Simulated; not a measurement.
HfFe₂:
```xyz
6
Lattice="0.0000 3.5163 3.5163 3.5163 0.0000 3.5163 3.5163 3.5163 0.0000" Properties=species:S:1:pos:R:3 pbc="T T T"
Hf     3.5163     3.5163     3.5163
Hf     5.2745     5.2745     5.2745
Fe     0.8791     0.8791     0.8791
Fe     0.8791     2.6372     2.6372
Fe     2.6372     2.6372     0.8791
Fe     2.6372     0.8791     2.6372
```
The run started spin-polarised and ended ferrimagnetic, with the Hf moments opposed to those of Fe (↑ is the majority spin).

Relaxed with r²SCAN. Special points in fractions of this cell's reciprocal vectors: Γ (0.000, 0.000, 0.000); X (0.500, 0.000, 0.500); U (0.625, 0.250, 0.625); K (0.375, 0.375, 0.750); L (0.500, 0.500, 0.500); W (0.500, 0.250, 0.750).

List the band energies nearest the Fermi level at these points for DFT-r²SCAN with PAW potentials.

In eV from the Fermi level; about four levels below and three above (degenerate sets whole), none deeper than 8.9 eV; points with the same levels are listed once.

| k | below | above |
|---|---|---|
| Γ ↑ | -0.64 -0.64 -0.64 -0.37 -0.37 -0.37 | 1.07 1.53 1.53 1.53 |
| X ↑ | -1.95 -1.95 -0.78 -0.78 | 1.23 1.23 1.67 1.67 |
| U ↑ | -1.88 -1.56 -1.14 -0.32 | 0.87 1.39 1.49 |
| L ↑ | -2.15 -2.15 -1.89 -1.89 -0.64 | 0.62 0.62 0.70 |
| W ↑ | -1.57 -1.57 -0.93 -0.93 | 1.30 1.30 1.46 1.46 |
| Γ ↓ | -1.33 -1.33 -1.10 -1.10 -1.10 | 0.61 0.90 0.90 0.90 |
| X ↓ | -0.84 -0.84 -0.26 -0.26 | 1.32 1.32 1.50 1.50 |
| U ↓ | -0.98 -0.97 -0.88 -0.21 | 0.10 0.89 0.93 |
| L ↓ | -0.99 -0.99 -0.82 -0.82 | 1.10 1.10 1.26 1.26 |
| W ↓ | -0.51 -0.51 -0.31 -0.31 | 0.84 0.84 1.78 1.78 |

Space group Fd-3m (cubic Laves (MgCu2 type)). The workflow started from a Materials Project entry (that database holds measured and hypothetical structures alike); the Crystallography Open Database copy checked does not list it. Whether it is the stable phase at ambient conditions was not checked. Symmetry was held in the r²SCAN relaxation; whether a distortion lowers the energy is not shown. The final state is ferrimagnetic, chosen from 4 collinear starts compared on coarse meshes (ties went to the first, and starts can fall back to one state), not a proven ground state. Other orbital occupations within this spin state were not tried. For itinerant 3d metals, meta-GGAs of the SCAN family and hybrids are commonly reported to give too large moments. Scalar-relativistic: spin–orbit coupling is off unless named, which matters more the heavier the elements.

Potentials: the later of the program's two PAW sets.
